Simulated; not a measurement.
Each is relaxed and computed with r²SCAN (plane waves, PAW). Which is the only one with a gap?
A) Cs2KMnF6, I4/mmm (Pearson symbol tI20)
B) LaSi2Ni2, I4/mmm (La on 2a, Si on 4e, Ni on 4d)
C) YbSi2Pt2, I4/mmm (Pt on 4d, Si on 4e, Yb on 2a)
D) EuFe2P2, I4/mmm (Eu on 2a, Fe on 4d, P on 4e)

A, Cs2KMnF6, I4/mmm (Pearson symbol tI20). Cs2KMnF6: gap 1.19 eV; YbSi2Pt2: metal; EuFe2P2: metal; LaSi2Ni2: metal. The 4f shell is in the valence, and the state reached may lie above the lowest one. Spin orders computed, not proven ground states: Cs2KMnF6, I4/mmm (Pearson symbol tI20) ferromagnetic; EuFe2P2, I4/mmm (Eu on 2a, Fe on 4d, P on 4e) ferromagnetic. Standing as an ambient phase not checked: Cs2KMnF6, I4/mmm (Pearson symbol tI20); YbSi2Pt2, I4/mmm (Pt on 4d, Si on 4e, Yb on 2a); EuFe2P2, I4/mmm (Eu on 2a, Fe on 4d, P on 4e); LaSi2Ni2, I4/mmm (La on 2a, Si on 4e, Ni on 4d). Began spin-polarised and lost the moments: YbSi2Pt2, I4/mmm (Pt on 4d, Si on 4e, Yb on 2a). All cells were relaxed under the symmetry of their starts (and spin orders); stability against distortions was not tested throughout. Rows with no word on spin ran without spin polarisation. No Hubbard U is applied. Spin–orbit coupling is left out wherever it is not named.

Potentials: the later of the program's two PAW sets.
